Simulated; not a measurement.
Monolayer WS2 (1T′-type, P2_1/m in the vacuum cell, 6 atoms) under equal strain ε along x and y, atoms relaxed, PBE (plane waves, PAW). Strained cells keep size and symmetry, so buckling is not allowed; words on stability below refer to the unstrained layer.

```
ε (%)  tension xx (N/m)
-----  ----------------
-4                -6.41
-2                -2.94
0                  0.00
2                  2.17
4                     ?
```

Problem. Fit the shown tensions and predict the withheld one.

Solution. A parabola gives σ = -0.04 + 127.2ε + (-813)ε² N/m, whose slope estimates C11 + C12. At ε = 0.04 that is 3.75 N/m. The run itself gave 3.09 N/m.

The layer was typed in or built on a layer type; whether it exists free-standing was not checked. Symmetry was held in the PBE relaxation; whether a distortion lowers the energy is not shown. The run is not spin-polarised. Scalar-relativistic: spin–orbit coupling is off unless named, which matters more the heavier the elements.

Potentials: the later of the program's two PAW sets.
